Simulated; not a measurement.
## ThTl (CrB-type structure)

Level of theory: DFT, PBEsol, scalar-relativistic, no spin polarisation; plane waves to 420 eV with PAW datasets, Γ-centred 8×8×8 mesh, 0.05 eV Gaussian smearing; PAW files: the program's generated set soft_2.

```cif
data_structure
_symmetry_space_group_name_H-M 'P 1'
_symmetry_Int_Tables_number 1
_cell_length_a 6.3015
_cell_length_b 6.3015
_cell_length_c 4.4162
_cell_angle_alpha 90.000
_cell_angle_beta 90.000
_cell_angle_gamma 137.243
_cell_volume 119.06
loop_
_atom_site_label
_atom_site_type_symbol
_atom_site_fract_x
_atom_site_fract_y
_atom_site_fract_z
_atom_site_occupancy
Th1 Th 0.86067 0.13933 0.25000 1
Th2 Th 0.13933 0.86067 0.75000 1
Tl1 Tl 0.58689 0.41311 0.25000 1
Tl2 Tl 0.41311 0.58689 0.75000 1
```

The start was a prototype's sites filled with these elements. The Crystallography Open Database lists the compound in space group Pbcm, so this is a trial structure.

The cell above was scaled in volume, and shape and atoms were relaxed at each volume within its symmetry. Energies are counted from the cell above.

| V (Å³/atom) | ΔE (meV/atom) | P (GPa) |
| --- | --- | --- |
| 28.57 | 11.4 | 3.3 |
| 29.17 | 2.6 | 1.5 |
| 29.76 | 0.0 | -0.1 |
| 30.36 | ? | ? |
| 30.95 | 11.7 | -3.0 |

(1) Fill in the withheld row.

(2) What do the points give for the equilibrium volume, the bulk modulus and its pressure derivative (third-order Birch–Murnaghan)?

Answers:

(1) ΔE (meV/atom): 3.2, P (GPa): -1.6.

(2) V0 = 29.72 Å³/atom, B0 = 78 GPa, B0′ = 3.5.

B0·V0 = 78.1 GPa × 29.72 Å³ = 14.49 eV/atom sets the scale: near the minimum ΔE ≈ ½ B0 V0 x², with x = V/V0 − 1, and a pressure of 0.8 GPa squeezes the volume by about 1 %. At the ends of the curve: x = −3.9 % predicts 10.8 meV/atom and the run gives 11.4; x = +4.1 % predicts 12.5 meV/atom and the run gives 11.7. The lopsidedness is anharmonic: atoms resist being pushed together more than being pulled apart.

Scalar-relativistic only: spin–orbit splittings of the heavy atoms' levels are missing. The run is a metal.

Wall time of the runs with 4 atoms in the input, where recorded: PBEsol single point, 24 s; PBEsol fixed-volume relaxation (4 runs), 22 to 27 s each. They ran on 4 threads (processor not recorded). Each time covers all that its run computed. The program was a development build.
